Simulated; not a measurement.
## Bi2Te2PbS2: Electric field gradients

The cell is an entry of the Crystallography Open Database (COD; perhaps a calculated or model structure), its atoms then relaxed with PBE in this cell.

```
CELL_PARAMETERS angstrom
2.13505 1.23267 13.47096
-2.13505 1.23267 13.47096
0.00000 -2.46534 13.47096
ATOMIC_POSITIONS crystal
Bi 0.58153 0.58153 0.58153
Bi 0.41847 0.41847 0.41847
Te 0.87061 0.87061 0.87061
Te 0.12939 0.12939 0.12939
Pb 0.00000 0.00000 0.00000
S 0.29137 0.29137 0.29137
S 0.70863 0.70863 0.70863
```

Sites (sets of like atoms) are named by element and the number of their first atom in this list.

Level of theory: DFT, r2SCAN, plane waves and PAW, scalar-relativistic, 500 eV cutoff, Γ-centred 8×8×8 k-points, Fermi–Dirac smearing 0.02 eV.

Conventions: |V_zz| ≥ |V_yy| ≥ |V_xx|, η = (V_xx − V_yy)/V_zz, C_Q = eQV_zz/h.

²⁰⁹Bi: I = 9/2, Q = -516.0 mb; 33S: I = 3/2, Q = -69.40 mb. Q values from Pyykkö, Mol. Phys. 116, 1328 (2018).

```tsv
site	atoms (order as listed)	first shell	V_xx, V_yy, V_zz (10²¹ V/m²)	η	C_Q (MHz)
Bi	1, 2	3 S at 3.02 Å, 3 Te at 3.05 Å	0.44, 0.44, -0.88	0.00	11.0
Te	3, 4	3 Bi at 3.05 Å	-0.009, -0.009, 0.018	0.00	–
Pb	5	6 S at 2.99 Å	-0.44, -0.44, 0.87	0.00	–
S	6, 7	3 Pb at 2.99 Å, 3 Bi at 3.02 Å	0.032, 0.032, -0.064	0.00	0.107
```

An axis of threefold or higher order runs through Bi, Te, Pb and S, so V_zz lies along it and η is zero.

Te, Pb have no stable isotope with a ground-state quadrupole moment in the table, so no C_Q is given.

Spin–orbit coupling is left out, which by the program's warning shifts gradients at and beside heavy atoms such as Bi and Pb by some per cent, and by up to a factor of two. With a gap of 0.6 eV on this mesh, small gradients can still move by 0.1 × 10²¹ V/m² or more as the k-mesh gets denser.

Hardware: 1 thread of Arm Neoverse N1 (aarch64; 36 cores open to the job, memory cap 3.0 GiB, no GPU), a shared host with a load of 0.9 a core. Wall time 4.8 min, CPU time 4.8 min, peak memory 1.3 GiB.
